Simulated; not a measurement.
# Structure search for SnPt2Se3

Theory: DFT PBE, scalar-relativistic, plane waves, PAW. All cells share a 420 eV cutoff and Γ-centred k meshes spaced at most about 0.3 Å⁻¹ (about 0.25 or finer for metals, 2π included). No spin polarisation.

The zero of energy is the elements' standard structures at the same level; no fitted shifts are applied. The references include grey tin.

Temperature and zero-point effects are left out. The comparison covers the computed candidates alone. No dispersion correction is applied, so the spacing and binding between layers, chains or molecules are poorly described (P6mm), and this can change margins and order among such cells. Spin–orbit coupling, which can matter for Pt, is left out. The reference form of Se is held partly by dispersion forces, which this level lacks.

Invented guesses were relaxed alike, and ends that match in structure were merged. ΔE counts from the first row. Coordination counts Se atoms around Pt and Sn (those within 1.25 times the shortest such distance or 1.15 times the sum of covalent radii, 1.27 where that leaves under three; a plus sign parts nearer from farther groups; the shortest distance is added where it exceeds 1.18 times the sum of covalent radii). The ends were matched against large subsets of the Crystallography Open Database and the Materials Project, so a missing match doesn't prove that a structure is unreported.

```csv
#,reached from,type and space group,atoms,Å³/atom,coordination,ΔE (meV/atom),gap on mesh (eV),in databases
1,NaCu3Te2 type (R-3m),R-3m (No. 166),6,20.5,"Sn 2 from 3.4 Å, Pt 3",0,0.00,no match
2,Hf2GaSb3 type (P-4m2),P-4m2 (No. 115),6,20.5,"Sn 4+4, Pt 1+4",94,0.00,no match
3,CeAl3Pd2 type (P6/mmm),P6/mmm (No. 191),6,22.5,"Sn 12 from 3.7 Å, Pt 6",157,0.00,no match
4,random cell,P6mm (No. 183),6,23.7,"Sn 1+6, Pt 3",253,0.00,no match
5,random cell,P6/mmm (No. 191),6,34.9,"Sn 2+12 from 4.8 Å, Pt 1",898,0.00,no match
```

The lowest: Space group R-3m (No. 166), trigonal, a = 3.619 Å, c = 32.450 Å. Around Sn lie 6 Pt at 2.84 Å, 2 Se at 3.44 Å and 6 Sn at 3.62 Å; Pt has 3 Se at 2.58 Å and 3 Sn at 2.84 Å; Se on a site of symmetry -3m is surrounded by 6 Se at 2.87 Å; around Se on a site of symmetry 3m lie 3 Pt at 2.58 Å, 3 Se at 2.87 Å and 1 Sn at 3.44 Å. Its energy over the elements is +0.01 eV/atom. The formation energy is too near zero to say whether this cell lies below the elements. An observed structure of this formula, if there is one, may be missing.

Space group R-3m:H (No. 166). a = 3.619 Å, b = 3.619 Å, c = 32.450 Å, α = 90.00°, β = 90.00°, γ = 120.00°
```tsv
atom	site	symmetry	x	y	z
Sn	3b	-3m	0.6667	0.3333	0.8333
Pt	6c	3m	0.0000	0.0000	0.7741
Se	3a	-3m	0.0000	0.0000	0.0000
Se	6c	3m	0.6667	0.3333	0.7275
```

The second: Space group P-4m2 (No. 115), tetragonal, a = 3.998 Å, c = 7.703 Å. Sn has 4 Se at 2.83 Å, 4 Pt at 3.13 Å and 4 Se at 3.47 Å; Pt is surrounded by 1 Se at 2.45 Å, 4 Se at 2.86 Å, 2 Se at 3.13 Å and 2 Sn at 3.13 Å; around Se on a site of symmetry 2mm lie 1 Pt at 2.45 Å, 4 Pt at 2.86 Å, 2 Sn at 3.47 Å and 6 Se at 3.47–3.48 Å; around Se on a site of symmetry -4m2 lie 4 Sn at 2.83 Å, 4 Pt at 3.13 Å and 4 Se at 3.47 Å. Counting Se atoms around Pt and Sn, the first has Sn 2 from 3.4 Å, Pt 3 and the second has Sn 4+4, Pt 1+4. Cells relaxed within their symmetry can be saddle points.

```
CELL_PARAMETERS angstrom
3.99838 0.00000 0.00000
0.00000 3.99838 0.00000
0.00000 0.00000 7.70282
ATOMIC_POSITIONS crystal
Sn 0.50000 0.50000 0.00000
Pt 0.50000 0.00000 0.68697
Pt 0.00000 0.50000 0.31303
Se 0.50000 0.00000 0.36854
Se 0.00000 0.50000 0.63146
Se 0.00000 0.00000 0.00000
```

Some structure types and database cells were kept out of the candidates from the start, so a known form may be missing.
